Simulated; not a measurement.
BeSe:
Space group Pm-3m (No. 221); a = b = c = 3.066 Å, α = β = γ = 90.00°

```
atom  site  symmetry       x       y       z
----  ----  --------  ------  ------  ------
Be      1a      m-3m  0.0000  0.0000  0.0000
Se      1b      m-3m  0.5000  0.5000  0.5000
```

Relaxed with PBEsol.

Question: Decompose the optical modes at the zone centre into irreducible representations, and say which are infrared and Raman allowed.

Answer: Point group m-3m: Γ_opt = T1u. Infrared: T1u. Raman: none.

Question: Assign frequencies (DFPT, PBEsol in a plane-wave PAW code).

Answer: T1u 236i cm⁻¹.

A made-up cell: these elements were put on the sites of a structure type; neither database checked (COD, Materials Project) lists it. COD files the formula under space group No. 216, so this cell is another polymorph or a model. Its standing as an ambient phase is unchecked. The cell was relaxed with PBEsol under the symmetry of its start. At this level the phase is dynamically unstable (imaginary phonons). As this level gives no gap, phonon frequencies hold no LO–TO term and depend on the k-mesh and smearing (Fermi–Dirac, 0.1 eV here).

Potentials: the earlier of the program's two PAW sets. The files were generated under PBE; for other functionals the program regenerates the frozen cores, and for LDA and PBEsol the local potential too.
